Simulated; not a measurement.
Input:

Input:
```yaml
crystal:
  lattice:
    - [2.9080048054, 0.0, 0.0]
    - [0.0, 2.9080048054, 0.0]
    - [0.0, 0.0, 2.9080048054]
  atoms:
    - { symbol: Cu, position: [0.0, 0.0, 0.0] }
    - { symbol: Zn, position: [0.5, 0.5, 0.5] }
kpoints:
  mp_grid: { grid: [14, 14, 14] }
  band_path:
    path:
      - [[0.0, 0.0, 0.0], [0.0, 0.5, 0.0], [0.5, 0.5, 0.0], [0.0, 0.0, 0.0], [0.5, 0.5, 0.5], [0.0, 0.5, 0.0]]  # Γ-X-M-Γ-R-X
      - [[0.5, 0.5, 0.5], [0.5, 0.5, 0.0]]  # R-M
    npoints: 18
basis: { xc_grid: 2 }
hamiltonian:
  xc: pbesol
  pseudopotentials: { kind: paw }
scf:
  n_extra_bands: 8
  convergence: { dr2_threshold: 0.0000000001 }
  occupations: { method: gaussian, width: 0.1 }
checkpoint: { write: metal.run }
output:
  forces: true
  stress: true
  eigenvalues: true
  cutoff_correction: 700 eV
  dos:
    e_range: [-15.0, 12.0]
    de: 0.05
    nscf_kmesh: { grid: [21, 21, 21] }
    projected: { site_lists: { cell: [Cu, Zn] } }
```

Output (shortened):

```
Pseudopotential: Cu, paw, valence charge 19
Pseudopotential: Zn, paw, valence charge 12
Functional definition: PBEsol
Crystal: 2 atoms, lattice volume = 24.592 Å³
Basis set: ecut = 420 eV, 461 PW (Γ), exchange–correlation on 40×40×40 points (8 copies of the dense FFT grid, shifted against one another)
Bands: 24, of which v1, the nominal top of the filled ones, is band 16 counted from 1 (15 counted from 0)
Symmetry: 48 space group operations
Space group: Pm-3m (ITA 221), of the structure as read, at distance tolerance 2.9e-5 Å
k-points: 120 of 2744
SCF iter   1: F=—  HF=-9869.892945 eV  |F-HF|=—  |Δ(HF+E_count)|=         —  Δρ=1.37e-2  dr2=2.46e-2  ethr=1.77e-3  ⟨swp⟩=5.2  Hψ=12056  notcnv=0  defer=18
preconditioner: auto → none
SCF iter   2: F=—  HF=-9869.887819 eV  |F-HF|=—  |Δ(HF+E_count)|=   5.13e-3  Δρ=9.42e-4  dr2=1.54e-4  ethr=7.92e-5  ⟨swp⟩=2.1  Hψ=5231  notcnv=0  defer=206
SCF iter   3: F=—  HF=-9869.887679 eV  |F-HF|=—  |Δ(HF+E_count)|=   1.40e-4  Δρ=7.83e-4  dr2=6.51e-5  ethr=4.96e-7  ⟨swp⟩=2.0  Hψ=4413  notcnv=0  defer=206
SCF iter   4: F=—  HF=-9869.887700 eV  |F-HF|=—  |Δ(HF+E_count)|=   2.06e-5  Δρ=3.67e-4  dr2=1.97e-5  ethr=2.10e-7  ⟨swp⟩=2.2  Hψ=3418  notcnv=0  defer=206
SCF iter   5: F=—  HF=-9869.887687 eV  |F-HF|=—  |Δ(HF+E_count)|=   1.32e-5  Δρ=3.03e-5  dr2=1.51e-7  ethr=6.37e-8  ⟨swp⟩=2.0  Hψ=3624  notcnv=0  defer=206
SCF iter   6: F=—  HF=-9869.887689 eV  |F-HF|=—  |Δ(HF+E_count)|=   2.34e-6  Δρ=3.14e-6  dr2=1.82e-9  ethr=4.86e-10  ⟨swp⟩=2.1  Hψ=3769  notcnv=0  defer=206
SCF iter   7: F=-9869.887689 eV  HF=-9869.887689 eV  |F-HF|=1.46e-11  |Δ(HF+E_count)|=   1.29e-9  Δρ=3.96e-7  dr2=1.81e-11  ethr=1.00e-12  ⟨swp⟩=8.4  Hψ=13063  notcnv=0
SCF 1 converged in 7 iterations: F = -9869.887689 eV  dr2 = 1.81e-11
NSCF: frozen V_eff on 110 k-points
NSCF: frozen V_eff on 286 k-points
SCF converged after 7 iterations
Free energy (F): -9869.887689 eV
Harris-Foulkes:  -9869.887689 eV  (|F-HF|=1.46e-11)
Internal energy: -9869.886265 eV  (E = F + TS)
E sigma→0 (E₀):  -9869.886977 eV
Entropy (-TS):   -0.001424 eV (-0.712 meV/atom)
Estimated correction to a cutoff of 700 eV: -0.005319 eV
Fermi energy:    15.056340 eV
--- Per-component energies (eV) ---
  E_band       = -302.426814
  E_kinetic    = 432.884663
  E_local      = -5699.563108  (includes V_loc(G=0)·N_el)
  E_nonlocal   = 1003.651499
  E_hartree    = 2485.724044
  E_xc         = -226.427851
  E_vxc        = -170.135978  (∫ρ·V_xc dr)
  E_paw        = -3414.273897  (= ΣΔE_a)
  E_vpaw       = -840.711643  (= ΣTr[D̂ρ^β])
  E_aug_tail   = -0.000162  (compensation charges beyond the density's cutoff)
  E_ewald      = -4452.885009
  E_core_change = 1.003557  (= ΣΔE_core)
  E_smearing   = -0.001424  (= −TS)
  E_closure    = 0.000000  (closes the sum)
  Σ components = -9869.887689   (vs F -9869.887689, Δ=0.00e0)
  [band-id]    e_kinetic+e_local+e_nonlocal+2·e_hartree+e_vxc+e_vpaw+e_augmentation_tail = -302.426641   (vs E_band -302.426814, Δ=1.73e-4)
--- Forces (eV/Å), atoms counted from 1 ---
  atom   1  Cu     0.00000000     0.00000000     0.00000000
  atom   2  Zn     0.00000000     0.00000000     0.00000000
  max |Σ_I F_I| component: 0.0 eV/Å
--- Stress (GPa, compression-positive) ---
       -0.000483       0.000000       0.000000
        0.000000      -0.000483       0.000000
        0.000000       0.000000      -0.000483
  P = ⅓ Tr σ = -0.0005 GPa (-0.005 kbar)
--- Band table (eV; the first three rows and the last of 120) ---
  k-point 0: bands = ["-97.7180", "-55.2380", "-55.2380", "-55.2380", "4.3524", "7.1126", "7.1126", "7.8803", "7.8803", "7.8803", "11.3857", "11.3857", "12.2820", "12.2820", "12.2820", "21.3257", "21.3257", "21.3257", "26.5216", "26.5216", "27.8664", …
  k-point 1: bands = ["-97.7180", "-55.2386", "-55.2379", "-55.2379", "4.4474", "7.1250", "7.1341", "7.8716", "7.8716", "7.8850", "11.3785", "11.3947", "12.2474", "12.2474", "12.2776", "20.4436", "21.4732", "21.4732", "26.5694", "27.0351", "28.4369", …
  k-point 2: bands = ["-97.7179", "-55.2403", "-55.2378", "-55.2378", "4.7294", "7.1600", "7.1962", "7.8472", "7.8472", "7.8983", "11.3582", "11.4143", "12.1534", "12.1534", "12.2652", "18.7089", "21.9048", "21.9048", "26.7141", "27.4049", "30.4177", …
  k-point 119: bands = ["-97.7161", "-55.2479", "-55.2479", "-55.2479", "7.2443", "7.2443", "7.2443", "8.2156", "8.2156", "10.5845", "10.5845", "10.5845", "12.5546", "12.5546", "19.1363", "19.4304", "19.4304", "19.4304", "19.6841", "19.6841", "19.6841", …
```

Cost: roughly 16 core-seconds on shared cores.

The cell was relaxed with PBEsol under the symmetry of its start; of distortions, only those at the zone centre were tested. No spin polarisation was allowed.

Potentials: the later of the program's two PAW sets.

The program is a plane-wave DFT code.
